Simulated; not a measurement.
Input file for the program:

Input:
```yaml
crystal:
  lattice:
    - [-2.027698318, 2.027698318, 6.5070078113]
    - [2.027698318, -2.027698318, 6.5070078113]
    - [2.027698318, 2.027698318, -6.5070078113]
  atoms:
    - { symbol: Ba, position: [0.0, 0.0, 0.0] }
    - { symbol: As, position: [0.3550088706, 0.3550088706, 0.0] }
    - { symbol: As, position: [0.6449911294, 0.6449911294, 0.0] }
    - { symbol: Rh, position: [0.75, 0.25, 0.5] }
    - { symbol: Rh, position: [0.25, 0.75, 0.5] }
kpoints:
  mp_grid: { grid: [14, 14, 14] }
hamiltonian:
  xc: r2scan
  pseudopotentials: { kind: paw }
scf:
  occupations: { method: gaussian, width: 0.05 }
relax:
  f_tol: 0.01
  max_steps: 60
  cell: { stress_tol: 0.008 }
output: { eigenvalues: true }
```

Output (shortened):

```
basis.fft_grid_basis auto: the FFT boxes are laid along the combinations [[1, 0, 1], [0, 1, 1], [0, 0, 1]] of the cell's own vectors, 4.055, 4.055 and 7.111 Å …
Pseudopotential: Ba, paw, valence charge 10
Pseudopotential: As, paw, valence charge 15
Pseudopotential: Rh, paw, valence charge 17
Functional definition: r2SCAN
Crystal: 5 atoms, lattice volume = 107.016 Å³
Basis set: ecut = 500 eV, 2735 PW (Γ), FFT grids on a1+a3, a2+a3, a3, exchange–correlation on 120×120×216 points (64 copies of the dense FFT grid, shifted against one another)
Bands: 45, of which v1, the nominal top of the filled ones, is band 37 counted from 1 (36 counted from 0)
Symmetry: 16 space group operations
Space group: I4/mmm (ITA 139), of the structure as read, at distance tolerance 4.7e-5 Å
k-points: 244 of 2744
SCF 1 converged in 9 iterations: F = -28528.856868 eV  dr2 = 1.53e-8
relax step   1: F+E_penalty+E_count = -28528.85686766 eV  Δ(F+E_penalty+E_count) = +0.000e0 eV  max|allowed force component| = 1.278e-2 eV/Å  Δτ_max = 0.0000 Å  P = -0.039 GPa  Ω = 107.016 Å³  (9 SCF iters, dr2 threshold 1.00e-7 eV, accepted)
Crystal: 5 atoms, lattice volume = 106.903 Å³
SCF 2 converged in 7 iterations: F = -28528.857047 eV  dr2 = 6.77e-9
relax step   2: F+E_penalty+E_count = -28528.85704708 eV  Δ(F+E_penalty+E_count) = -1.794e-4 eV  max|allowed force component| = 3.523e-3 eV/Å  Δτ_max = 0.0018 Å  P = +0.035 GPa  Ω = 106.903 Å³  energy of the carried Pulay correction = +1.619e-5 eV  (7 SCF …
Crystal: 5 atoms, lattice volume = 106.993 Å³
SCF 3 converged in 7 iterations: F = -28528.857049 eV  dr2 = 6.33e-10
relax step   3: F+E_penalty+E_count = -28528.85704944 eV  Δ(F+E_penalty+E_count) = -2.360e-6 eV  max|allowed force component| = 1.843e-3 eV/Å  Δτ_max = 0.0011 Å  P = -0.011 GPa  Ω = 106.993 Å³  energy of the carried Pulay correction = +3.291e-6 eV  (7 SCF …
Crystal: 5 atoms, lattice volume = 106.969 Å³
SCF 4 converged in 7 iterations: F = -28528.857055 eV  dr2 = 3.03e-11
relax step   4: F+E_penalty+E_count = -28528.85705503 eV  Δ(F+E_penalty+E_count) = -5.589e-6 eV  max|allowed force component| = 3.765e-5 eV/Å  Δτ_max = 0.0003 Å  P =  0.000 GPa  Ω = 106.969 Å³  energy of the carried Pulay correction = +6.679e-6 eV  (7 SCF …
Crystal: 5 atoms, lattice volume = 106.969 Å³
SCF 5 converged in 7 iterations: F = -28528.857047 eV  dr2 = 5.56e-13
relax step   5: F+E_penalty+E_count = -28528.85704695 eV  Δ(F+E_penalty+E_count) = +8.081e-6 eV  max|allowed force component| = 3.686e-5 eV/Å  Δτ_max = 0.0000 Å  P =  0.000 GPa  Ω = 106.969 Å³  stress off target by 9.87e-4 GPa  SCF on the basis re-selected at …
SCF converged after 7 iterations
Stability not checked: this state was not tested for a lower state beside it, because too few of the mixer's solves of this state at the end of the SCF gave a …
Free energy (F): -28528.857047 eV
Harris-Foulkes:  -28528.857047 eV  (|F-HF|=7.28e-12)
Internal energy: -28528.853120 eV  (E = F + TS)
E sigma→0 (E₀):  -28528.855083 eV
Entropy (-TS):   -0.003927 eV (-0.785 meV/atom)
Fermi energy:    13.974342 eV
--- Per-component energies (eV) ---
  E_band       = -891.944352
  E_kinetic    = 1527.585581
  E_local      = -10314.517692  (includes V_loc(G=0)·N_el)
  E_nonlocal   = -569.539879
  E_hartree    = 4752.452207
  E_xc         = -741.305184
  E_vxc        = -948.303354  (∫ρ·V_xc dr)
  E_paw        = -16159.482210  (= ΣΔE_a)
  E_vpaw       = -151.146831  (= ΣTr[D̂ρ^β])
  E_aug_tail   = 0.001240  (compensation charges beyond the density's cutoff)
  E_vtau       = 59.072161  (kinetic-family band-sum trace: ∫τ·v_τ [+ j·A + Jᵃ·Aᵃ] dr)
  E_ewald      = -7020.462863
  E_core_change = -3.584318  (= ΣΔE_core)
  E_smearing   = -0.003927  (= −TS)
  E_closure    = 0.000000  (closes the sum)
  Σ components = -28528.857047   (vs F -28528.857047, Δ=0.00e0)
--- Forces (eV/Å), atoms counted from 1 ---
  atom   1  Ba     0.00000000     0.00000000     0.00000000
  atom   2  As     0.00000000     0.00000000    -0.00003686
  atom   3  As     0.00000000     0.00000000     0.00003686
  atom   4  Rh     0.00000000     0.00000000     0.00000000
  atom   5  Rh     0.00000000     0.00000000     0.00000000
  max |Σ_I F_I| component: 1.90e-19 eV/Å
--- Stress (GPa, compression-positive) ---
        0.000064       0.000000       0.000000
        0.000000       0.000064       0.000000
        0.000000       0.000000      -0.000987
  P = ⅓ Tr σ = -0.0003 GPa (-0.003 kbar)
--- Band table (eV; the first three rows and the last of 244) ---
  k-point 0: bands = ["-67.2386", "-67.2005", "-34.4983", "-34.4983", "-34.2932", "-34.2932", "-34.2848", "-34.2363", "-22.8893", "-22.8845", "-22.8788", "-22.8776", "-22.8769", "-22.8769", "-22.8746", "-22.8746", "-22.8606", "-22.8586", "-15.3679", …
  k-point 1: bands = ["-67.2377", "-67.2014", "-34.4997", "-34.4873", "-34.3049", "-34.2922", "-34.2835", "-34.2374", "-22.8892", "-22.8846", "-22.8787", "-22.8777", "-22.8771", "-22.8769", "-22.8748", "-22.8747", "-22.8606", "-22.8586", "-15.3627", …
  k-point 2: bands = ["-67.2350", "-67.2040", "-34.5036", "-34.4563", "-34.3376", "-34.2894", "-34.2800", "-34.2406", "-22.8887", "-22.8848", "-22.8787", "-22.8778", "-22.8775", "-22.8770", "-22.8754", "-22.8751", "-22.8604", "-22.8585", "-15.3482", …
  k-point 243: bands = ["-67.2386", "-67.2005", "-34.4983", "-34.4983", "-34.2932", "-34.2932", "-34.2848", "-34.2363", "-22.8893", "-22.8845", "-22.8787", "-22.8776", "-22.8765", "-22.8765", "-22.8750", "-22.8750", "-22.8600", "-22.8592", "-15.3673", …
--- Relaxed structure (4 steps of the walk, 4 accepted, 1 SCFs on fresh bases) ---
  F+E_penalty+E_count = -28528.85704695 eV   max|allowed force component| = 3.686e-5 eV/Å   (the final SCF, on the basis selected at the relaxed cell)
  cell:  # Å, volume = 106.9691 Å³
    - [-2.025093372521937, 2.025093372521937, 6.520911470852874]
    - [2.025093372521937, -2.025093372521937, 6.520911470852874]
    - [2.025093372521937, 2.025093372521937, -6.520911470852874]
  atoms:
    - { symbol: Ba, position: [0.0, 0.0, 0.0] }
    - { symbol: As, position: [0.3550827023023479, 0.3550827023023479, 0.0] }
    - { symbol: As, position: [0.6449172976976522, 0.6449172976976522, 0.0] }
    - { symbol: Rh, position: [0.7499999999999999, 0.25000000000000006, 0.49999999999999994] }
    - { symbol: Rh, position: [0.25000000000000006, 0.7499999999999999, 0.49999999999999994] }
```

Cost: very roughly 5 core-minutes on shared cores.

The first step of the workflow began from a Materials Project structure, measured or hypothetical; the Crystallography Open Database copy checked does not list it. Its standing as an ambient phase is unchecked. Symmetry was held in the r²SCAN relaxation; its stability against distortions is not shown here. The run is not spin-polarised. Scalar-relativistic: spin–orbit coupling is off unless named, which matters more the heavier the elements.

Potentials: the later of the program's two PAW sets.

The program is a plane-wave DFT code.
